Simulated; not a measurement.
ScS (rock salt, Fm-3m), the unnamed program at the r²SCAN level (PAW), all energies at zero smearing, with the estimated change up to a 700 eV cutoff added, with one set of potentials and settings (totals compare only within such a set). Cell of 2 atoms (1 Sc, 1 S): -3050.643 eV.

```tsv
element	reference phase	E (eV/atom)
Sc	P6_3/mmc, 2 atoms in the cell	-2140.5738
S	P2/c, 32 atoms in the cell	-905.8156
```

Formation energy per atom, worked out: (-3050.643 − 1×(-2140.5738) − 1×(-905.8156))/2 = -2.127 eV/atom (-205 kJ per mol of atoms), at 0 K, without zero-point energy or fitted corrections.

The workflow started from a Materials Project entry (that database holds measured and hypothetical structures alike); the Crystallography Open Database files this formula in space group No. 225, but the cells were not matched. Its standing as an ambient phase is unchecked. The cell was relaxed with r²SCAN under the symmetry of its start; its stability against distortions is not shown here. The run is not spin-polarised. The references are the lowest solids computed at this level, not always the standard phases.

Potentials: the later of the program's two PAW sets.
